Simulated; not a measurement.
CrGe6Mo2 and its competing phases

Theory: DFT PBE, scalar-relativistic, plane waves, PAW. All cells share a 420 eV cutoff and Γ-centred k meshes spaced at most about 0.3 Å⁻¹ (about 0.25 or finer for metals, 2π included). No spin polarisation.

The zero of energy is the elements' standard structures at the same level; no fitted shifts are applied.

These are static total energies at zero pressure. A magnetic state wasn't ruled out in cells without spin, among them CrGe6Mo2 Fmmm.

The competitors are the elements and 8 reference phases of this chemical system (from databases or known types: Cr3Ge, Cr3Mo, Cr5Ge3, CrGe, CrMo, Ge2Mo, Ge3Mo5, GeMo3), relaxed at the same level; other known phases may be missing.

The candidate was reached from: Cr/Mo ordered on a cell of Ge2Mo.

Space group Fmmm (No. 69). a = 4.678 Å, b = 8.224 Å, c = 14.022 Å, α = 90.00°, β = 90.00°, γ = 90.00°
| atom | site | symmetry | x | y | z |
| --- | --- | --- | --- | --- | --- |
| Cr | 4a | mmm | 0.0000 | 0.0000 | 0.0000 |
| Ge | 8h | m2m | 0.0000 | 0.6608 | 0.0000 |
| Ge | 16m | m.. | 0.5000 | 0.6612 | 0.8353 |
| Mo | 8i | mm2 | 0.5000 | 0.0000 | 0.8336 |

Question: Into what would it decompose?

Answer: Its formation energy is -0.061 eV/atom. The lowest competing mixture at this composition is this:

```json
{"phase": "Ge", "space group": "-", "source": "element", "share of atoms": "0.1852", "ΔE_f (eV/atom)": "-0.0032"}
{"phase": "Cr3Ge", "space group": "Pm-3n (No. 223)", "source": "Materials Project", "share of atoms": "0.1481", "ΔE_f (eV/atom)": "-0.110"}
{"phase": "Ge2Mo", "space group": "Pnma (No. 62)", "source": "COD", "share of atoms": "0.6667", "ΔE_f (eV/atom)": "-0.162"}
```

The lowest database cell of Ge (-0.0032) lies slightly below the reference, hence the non-zero entry.

The mixture lies at -0.125 eV/atom, and the candidate lies 64 meV/atom above it. The candidate matches no cell in the subsets of the Crystallography Open Database and the Materials Project at hand. It is metastable at best. Checks: no imaginary mode at Γ (other wave vectors untested).
